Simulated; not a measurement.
# Two inputs for Mg₂Mn₃InS₈

Cell: a Materials Project structure (computed, not necessarily an observed phase), atoms as given.

```cif
data_Mg2Mn3InS8
_symmetry_space_group_name_H-M 'C2/m'
_symmetry_Int_Tables_number 12
_cell_length_a 12.6719
_cell_length_b 7.3986
_cell_length_c 7.4744
_cell_angle_alpha 90.000
_cell_angle_beta 125.225
_cell_angle_gamma 90.000
loop_
_atom_site_label
_atom_site_type_symbol
_atom_site_symmetry_multiplicity
_atom_site_Wyckoff_symbol
_atom_site_fract_x
_atom_site_fract_y
_atom_site_fract_z
Mg Mg 4 i 0.1257 0.0000 0.8776
Mn3 Mn 4 f 0.2500 0.2500 0.5000
Mn4 Mn 2 d 0.5000 0.0000 0.5000
In In 2 b 0.5000 0.0000 0.0000
S7 S 4 i 0.2608 0.0000 0.2805
S8 S 8 j 0.5148 0.2321 0.2771
S10 S 4 i 0.7512 0.0000 0.2852
```

One atom of each set is listed; the run and its k-mesh use a cell of 14 atoms with edges of 7.34, 7.34, 7.47 Å.

Reference run. Level of theory: DFT, PBE, plane waves and PAW, scalar-relativistic, collinear spin, 420 eV cutoff, Γ-centred 6×6×6 k-points, Fermi–Dirac smearing 0.05 eV. Start moments as typed (μB): 4 on each Mn, none on the rest.

Task: The input is changed as follows: `kpoints.mp_grid.grid`: [6, 6, 6] → [2, 2, 2]. What happens to V_zz (10²¹ V/m²) and η?

Result: 

```tsv
site	V_zz reference	η reference	V_zz changed	η changed
Mg	-0.45	0.36	-0.43	0.41
Mn3	0.58	0.99	0.61	0.65
Mn4	-0.66	0.39	-0.67	0.36
In	-2.98	0.04	-3.22	0.05
S7	-1.94	0.20	-1.67	0.08
S8	-2.46	0.57	-2.69	0.41
S10	-2.67	0.74	-2.98	0.54
```

The largest change of V_zz is on S10, from -2.67 to -2.98. In per cent, |V_zz| changes by +8 on In, +9 to +12 on S (all sites that start above 2). Where |V_zz| stays above 0.1, η moves most on Mn3, from 0.99 to 0.65. SCF iterations: 15 and 15. In the changed run the k-mesh is coarser than the standard one, so its values aren't converged ones.

On the reference run: The run finds no gap above 0.1 eV (a metal, or nearly one), so the gradients can move by 10 % or more with the k-mesh. Without spin–orbit coupling (the program notes it for In) the gradients can shift by some per cent, and by up to a factor of two, as the program warns. Semilocal functionals can leave a metal where correlation in the d or f shell opens a gap in the real compound, and that would change the values at and beside Mn. All moments are parallel here, as the start or the cell imposes; many such compounds order antiparallel, where fields and spin densities carried over to other atoms largely cancel. The magnetic order is the one that the run reached from its start moments, not necessarily the measured one.

Time and hardware: of two timed runs behind this (inputs of 14 atoms), the shorter needed 50 s of wall time and the longer 9.8 min, on one thread of Arm Neoverse V1. Launch command: `dft run input.yaml --threads 1 --pin off --max-ram 3072MiB --backend cpu --events-out ev --progress --plain --runs-dir out`. The hosts were shared, and the program was a development build.
